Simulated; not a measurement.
One crystal and one scan (frozen-phonon scan) at two levels, PBEsol (plane waves to 420 eV, PAW, scalar-relativistic) and PBE (plane waves to 420 eV, PAW, scalar-relativistic), each from its own relaxed cell, both on a Γ-centred 7 × 14 × 14 k mesh with 0.05 eV Fermi-Dirac smearing. The cell shown is that of PBEsol.

Relaxed hypothetical Pt (diamond):

```
Pt
1.0
    0.00000     5.68825     5.68825
    2.84413     0.00000     2.84413
    2.84413     2.84413     0.00000
Pt
4
Cartesian
  1.42206   1.42206   1.42206
  1.42206   4.26619   4.26619
  0.00000   0.00000   0.00000
  2.84413   5.68825   2.84413
```

A phonon eigenvector at L = (0.5, 0.0, 0.0) is frozen into this cell: atom i moves by Q times the vector below, so Q is the largest atomic displacement, in Å. The cell is held. It is one choice among 2 degenerate patterns. (q is in reciprocal vectors of the primitive cell; the cell shown is doubled to hold the pattern.)

```json
[
 {"atom": "Pt1", "x": "0.285", "y": "-0.520", "z": "0.805"},
 {"atom": "Pt2", "x": "-0.285", "y": "0.520", "z": "-0.805"},
 {"atom": "Pt3", "x": "0.285", "y": "-0.520", "z": "0.805"},
 {"atom": "Pt4", "x": "-0.285", "y": "0.520", "z": "-0.805"}
]
```

Pt is run without spin polarisation. Pt was placed on the diamond prototype; in this space group it isn't among the measured cells at hand, so it is a hypothetical phase, unless it forms under other conditions; the measured ambient cells at hand have space group No. 225. Pt was relaxed with its symmetry unable to fall. Spin-orbit coupling is left out, though Pt is heavy. With partly filled bands, energies and forces of such displacements shift with the k mesh and the smearing. Percentages come from the unrounded values.

Results of PBEsol:

* **Lattice constant a (Å)**: 5.688
* **Depth of the well (fit) (meV/cell)**: 93
* **Harmonic wavenumber from the curvature (finite differences) (cm⁻¹ (negative: imaginary))**: -31
* **Shape of the curve**: a double well: the undisplaced structure is a maximum between two minima

Question: What does PBE give for the same quantities?

Answer: 
```json
[
 {"quantity": "Lattice constant a (Å)", "PBE": "5.776", "PBEsol − PBE": "-0.088 (-1.5 %)"},
 {"quantity": "Depth of the well (fit) (meV/cell)", "PBE": "78", "PBEsol − PBE": "+15 (+19 %)"},
 {"quantity": "Harmonic wavenumber from the curvature (finite differences) (cm⁻¹ (negative: imaginary))", "PBE": "-29", "PBEsol − PBE": "-2 (-7 %)"}
]
```

PBEsol gives the higher value for: depth of the well. PBEsol gives the lower value for: lattice constant a. Both give the same shape of the curve: a double well: the undisplaced structure is a maximum between two minima. Neither level is exact: the differences show how much the result hangs on the functional.

(A displaced cell: forces are minus the slopes of the energy, force constants its curvatures, and phonons follow from these.)
